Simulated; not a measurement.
## CsCl-type CmBi

Method: PBE+U (U_eff = 4 eV on Cm 5f), scalar-relativistic; collinear spin; PAW, 420 eV, 4×4×4 k-mesh, Gaussian smearing of 0.05 eV. The datasets are the program's generated set soft_2.

```
CELL_PARAMETERS angstrom
3.95385 0.00000 0.00000
0.00000 3.95385 0.00000
0.00000 0.00000 3.95385
ATOMIC_POSITIONS crystal
Cm 0.00000 0.00000 0.00000
Bi 0.50000 0.50000 0.50000
```

This is a trial structure: such lanthanide and actinide compounds mostly take the rock-salt structure.

Starting moments: Cm 7.0 μB on each such atom, all parallel.

The open shells were started in several ways at this geometry:
- carried from the relaxation
- from atoms, symmetry kept, no search for lower states
- from atoms, default search
- typed occupation matrices (real harmonics drawn at random), symmetry off
- typed occupation matrices (random orbitals), symmetry off
- from atoms, wider search

(1) Do they end in different states?

Answer:

(1) No. All 6 end within 0.5 meV/atom, with a gap of zero (metallic), spin moments Cm 7.39; Bi 0.16 μB and occupations Cm1 up: 1.00 1.00 1.00 1.00 1.00 1.00 1.00; Cm1 down: 0.00 0.00 0.00 0.01 0.01 0.01 0.02.

These numbers lack spin–orbit coupling. Site moments are of spin, integrated over atomic spheres. A displaced or strained copy of the relaxed cell lay 1.4 meV/atom lower, so the structure isn't a true minimum at this level, unless the mesh, which matters in a metal, makes it so. The k-mesh is coarse, so small energy differences aren't converged.

Run times: 8 of the runs behind this (inputs of 2 atoms) needed 4.2 to 27 s of wall time each (median 12 s), on 2 threads (processor not recorded). The program was a development build.
